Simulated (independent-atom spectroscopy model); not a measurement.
# X-ray reflectivity of GaAs / SrTiO₃ / SiO₂

Model calculation of the specular X-ray reflectivity by Parratt recursion with Névot-Croce roughness and Henke factors; no beam divergence or background; θ is the grazing angle of incidence, not 2θ. Photon energy 10000 eV; layers from the top.

```
 layer  density (g/cm³)  thickness (nm)  roughness of its top (nm)
  GaAs             5.24            2.96                       0.51
SrTiO₃             4.45            52.9                       0.14
  SiO₂              2.2       substrate                       0.27
```

| θ (°) | log₁₀ R |
| --- | --- |
| 0.06 | -0.01 |
| 0.07 | -0.01 |
| 0.08 | -0.01 |
| 0.09 | -0.01 |
| 0.1 | -0.01 |
| 0.11 | -0.01 |
| 0.12 | -0.01 |
| 0.13 | -0.01 |
| 0.14 | -0.02 |
| 0.15 | -0.02 |
| 0.16 | -0.02 |
| 0.17 | -0.02 |
| 0.18 | -0.03 |
| 0.19 | -0.03 |
| 0.2 | -0.04 |
| 0.21 | -0.05 |
| 0.22 | -0.06 |
| 0.23 | -0.11 |
| 0.24 | -0.37 |
| 0.25 | -0.49 |
| 0.26 | -0.72 |
| 0.27 | -1.15 |
| 0.28 | -0.83 |
| 0.29 | -0.98 |
| 0.3 | -1.53 |
| 0.31 | -1.41 |
| 0.32 | -1.17 |
| 0.33 | -1.28 |
| 0.34 | -1.72 |
| 0.35 | -1.93 |
| 0.36 | -1.57 |
| 0.37 | -1.48 |
| 0.38 | -1.66 |
| 0.39 | -2.11 |
| 0.4 | -2.21 |
| 0.41 | -1.86 |
| 0.42 | -1.75 |
| 0.43 | -1.88 |
| 0.44 | -2.26 |
| 0.45 | -2.56 |
| 0.46 | -2.22 |
| 0.47 | -2.01 |
| 0.48 | -2.04 |
| 0.49 | -2.29 |
| 0.5 | -2.73 |
| 0.51 | -2.67 |
| 0.52 | -2.34 |
| 0.53 | -2.22 |
| 0.54 | -2.33 |
| 0.55 | -2.65 |

The reflectivity stays below one half from 0.24° on. Away from its ends the grid shows 6 minima deeper than 0.02 in log₁₀ R, and log₁₀ R is -2.6 at 0.55°.
